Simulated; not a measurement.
CeO2:
```
CeO2
1.0
    0.00000     2.73219     2.73219
    2.73219     0.00000     2.73219
    2.73219     2.73219     0.00000
Ce O
1 2
Direct
  0.00000   0.00000   0.00000
  0.25000   0.25000   0.25000
  0.75000   0.75000   0.75000
```

Relaxed with PBE. Special points in fractions of this cell's reciprocal vectors: Γ (0.000, 0.000, 0.000); X (0.500, 0.000, 0.500); U (0.625, 0.250, 0.625); K (0.375, 0.375, 0.750); L (0.500, 0.500, 0.500); W (0.500, 0.250, 0.750).

Question: List the band energies nearest the valence-band maximum at these points for the unnamed program at the PBE level (PAW).

Answer: In eV from the valence-band maximum; about four levels below and three above (degenerate sets whole), none deeper than 8.9 eV; points with the same levels are listed once.

| k | below | above |
|---|---|---|
| Γ | -3.72 -3.72 -3.72 -0.58 -0.58 -0.58 | 2.19 2.19 2.19 |
| X | -1.21 -1.21 -0.75 -0.75 -0.58 | 1.93 2.02 2.02 |
| U | -1.35 -1.28 -0.72 -0.31 | 1.97 2.05 2.09 |
| L | -1.26 -1.19 -0.78 -0.78 | 1.89 2.06 2.06 |
| W | -1.04 -1.04 -0.69 -0.63 | 1.96 2.07 2.07 |

Space group Fm-3m (fluorite). Symmetry was held in the PBE relaxation. The run is not spin-polarised. The 4f shell is in the valence. No Hubbard U is applied. Scalar-relativistic: spin–orbit coupling is off unless named, which matters more the heavier the elements.

Potentials: the later of the program's two PAW sets.
